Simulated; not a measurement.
LuPd$_{3}$:
Space group Pm-3m (No. 221); a = 4.089 Å, b = 4.089 Å, c = 4.089 Å, α = 90.00°, β = 90.00°, γ = 90.00°

| atom | site | symmetry | x | y | z |
|---|---|---|---|---|---|
| Lu | 1a | m-3m | 0.0000 | 0.0000 | 0.0000 |
| Pd | 3c | 4/mm.m | 0.0000 | 0.5000 | 0.5000 |

Relaxed with PBE.

Task: Which orbitals make up the states near the Fermi level in PBE (plane waves, PAW)?

Result: Within 0.5 eV of the Fermi level: Pd 4d 69 %, Lu 5d 15 %, Lu 6s 9 %, outside the projected shells 7 %. Projections are on Löwdin-orthogonalised atomic valence shells; empty p or d shells of many metals are not among them.

Task: Tabulate the density of states.

Result: States/eV per cell of 4 atoms, in 0.25 eV bins, energy from the Fermi level.

```csv
E (eV),total,Pd 4d,Lu 4f,Lu 5d
-6.70,0.00,0.00,0.00,0.00
-6.45,0.10,0.00,0.00,0.00
-6.20,0.19,0.00,0.00,0.00
-5.95,0.26,0.00,0.00,0.01
-5.70,0.33,0.01,0.00,0.02
-5.45,0.40,0.02,0.00,0.03
-5.20,0.49,0.03,0.00,0.05
-4.95,0.61,0.07,0.00,0.07
-4.70,0.84,0.16,0.02,0.12
-4.45,2.95,1.46,0.33,0.40
-4.20,43.44,6.43,35.57,0.77
-3.95,21.28,3.74,16.18,0.71
-3.70,10.65,7.30,1.84,1.01
-3.45,9.39,7.58,0.83,0.74
-3.20,7.11,6.13,0.38,0.46
-2.95,7.56,6.78,0.24,0.39
-2.70,7.82,7.12,0.15,0.37
-2.45,7.64,6.95,0.07,0.29
-2.20,7.59,6.86,0.05,0.31
-1.95,12.46,11.45,0.07,0.63
-1.70,9.25,8.08,0.07,0.70
-1.45,10.86,9.70,0.10,0.69
-1.20,7.33,6.61,0.04,0.44
-0.95,5.28,4.83,0.02,0.23
-0.70,3.79,3.17,0.01,0.29
-0.45,5.02,3.92,0.01,0.53
-0.20,4.59,3.61,0.00,0.47
0.05,1.91,1.04,0.00,0.42
0.30,0.93,0.17,0.00,0.36
0.55,0.63,0.08,0.00,0.25
0.80,0.38,0.04,0.00,0.14
1.05,0.27,0.03,0.00,0.10
1.30,0.20,0.02,0.00,0.07
1.55,0.17,0.01,0.00,0.05
1.80,0.59,0.07,0.00,0.10
2.05,3.68,0.67,0.00,0.82
2.30,3.63,0.62,0.00,1.34
2.55,3.41,0.52,0.00,1.77
2.80,3.30,0.57,0.00,2.16
3.05,5.28,0.99,0.00,3.61
3.30,4.39,0.66,0.00,3.24
3.55,1.98,0.27,0.00,1.52
3.80,1.35,0.18,0.00,1.06
4.05,1.07,0.14,0.00,0.82
4.30,0.84,0.10,0.00,0.63
4.55,1.08,0.10,0.00,0.73
4.80,1.84,0.15,0.00,1.09
```

The workflow started from an entry of the Crystallography Open Database (COD). Whether it is the stable phase at ambient conditions was not checked. Symmetry was held in the PBE relaxation; its stability against distortions is not shown here. No spin polarisation was allowed. Spin–orbit coupling is left out wherever it is not named.

Potentials: the later of the program's two PAW sets.
